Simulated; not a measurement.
Input:

RbVF$_{3}$:
```cif
data_F6Rb2V2
_chemical_formula_sum 'Rb2 V2 F6'
_space_group_name_H-M_alt 'P 1'
_space_group_IT_number 1
_cell_length_a 5.89732
_cell_length_b 5.89732
_cell_length_c 5.89732
_cell_angle_alpha 60.000
_cell_angle_beta 60.000
_cell_angle_gamma 60.000
loop_
_space_group_symop_operation_xyz
  'x, y, z'
loop_
_atom_site_label
_atom_site_type_symbol
_atom_site_fract_x
_atom_site_fract_y
_atom_site_fract_z
_atom_site_occupancy
Rb1 Rb 0.25000 0.25000 0.25000 1
V1 V 0.50000 0.50000 0.50000 1
F1 F 0.75000 0.25000 0.25000 1
F2 F 0.25000 0.75000 0.25000 1
F3 F 0.25000 0.25000 0.75000 1
Rb2 Rb 0.75000 0.75000 0.75000 1
V2 V 0.00000 0.00000 0.00000 1
F4 F 0.25000 0.75000 0.75000 1
F5 F 0.75000 0.25000 0.75000 1
F6 F 0.75000 0.75000 0.25000 1
```
The run is spin-polarised.

This is the r²SCAN-relaxed structure.

Problem. All from r²SCAN in a plane-wave PAW code, unless another level is named. Predict the magnetic order.

Solution. antiferromagnetic.

Problem. What about the Bader charges?

Solution. Rb +0.90, V +1.60, F -0.83 e.

Space group Pm-3m (cubic perovskite). The first step of the workflow began from a Materials Project structure, measured or hypothetical; the Crystallography Open Database files this formula in space group No. 221, but the cells were not matched. Its standing as an ambient phase is unchecked. The cell was relaxed with r²SCAN under the symmetry of its start, as lowered by the spin order; whether a distortion lowers the energy is not shown. Magnetic state: antiferromagnetic, chosen from 3 collinear starts compared on coarse meshes (ties went to the first, and starts can fall back to one state), not a proven ground state. Other orbital occupations within this spin state were not tried. No Hubbard U is applied.

Potentials: the later of the program's two PAW sets.
